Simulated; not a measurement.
An input:

Input:
```yaml
crystal:
  lattice:
    - [0.0, 3.1213849304, 3.1213849304]
    - [3.1213849304, 0.0, 3.1213849304]
    - [3.1213849304, 3.1213849304, 0.0]
  atoms:
    - { symbol: V, position: [0.0, 0.0, 0.0] }
    - { symbol: W, position: [0.25, 0.25, 0.25] }
    - { symbol: W, position: [0.75, 0.75, 0.75] }
    - { symbol: W, position: [0.5, 0.5, 0.5] }
kpoints:
  mp_grid: { grid: [11, 11, 11] }
hamiltonian:
  xc: r2scan
  pseudopotentials: { kind: paw }
scf:
  occupations: { method: gaussian, width: 0.1 }
relax:
  f_tol: 0.01
  max_steps: 60
  cell: { stress_tol: 0.015 }
output: { eigenvalues: true }
```

### Question
How many symmetry operations and irreducible k-points will the run report?

### Answer
48 operations, 56 of 1331 k-points.

### Question
With a cutoff of 500 eV, how many plane waves at Γ?

### Answer
1471.

It took about 60 core-seconds (a rough figure) on shared server cores.

Space group Fm-3m. The workflow started from a Materials Project entry (that database holds measured and hypothetical structures alike); the Crystallography Open Database copy checked does not list it. With V and W taken as one species the cell has the higher symmetry Im-3m, so it may be an ordered model of a mixed-site phase. Its standing as an ambient phase is unchecked. The cell was relaxed with r²SCAN under the symmetry of its start; whether a distortion lowers the energy is not shown. The run is not spin-polarised. Spin–orbit coupling is left out wherever it is not named.

Potentials: the later of the program's two PAW sets.

The program is a plane-wave DFT code.
